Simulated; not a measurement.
A starting guess for GaN:

```yaml
crystal:
  lattice:
    - [0.00000, 2.26182, 2.26182]
    - [2.26182, 0.00000, 2.26182]
    - [2.26182, 2.26182, 0.00000]
  atoms:
    - { symbol: N, position: [0.75000, 0.75000, 0.75000] }
    - { symbol: Ga, position: [0.00000, 0.00000, 0.00000] }
```

Problem. What pressure does plane-wave PAW PBEsol find here?

Solution. -3.1 GPa.

Problem. Cell and atoms are relaxed under the start's symmetry. What changes?

Solution. The volume shrinks by 1.7 % and the energy changes by -2 meV/atom; space group F-43m. Structure at the end of this first relaxation, on a 9×9×9 k-mesh:
```yaml
crystal:
  lattice:
    - [0.00000, 2.24917, 2.24917]
    - [2.24917, 0.00000, 2.24917]
    - [2.24917, 2.24917, 0.00000]
  atoms:
    - { symbol: N, position: [0.75000, 0.75000, 0.75000] }
    - { symbol: Ga, position: [0.00000, 0.00000, 0.00000] }
```

The PBEsol relaxation kept the symmetry of its start.

Potentials: the later of the program's two PAW sets.
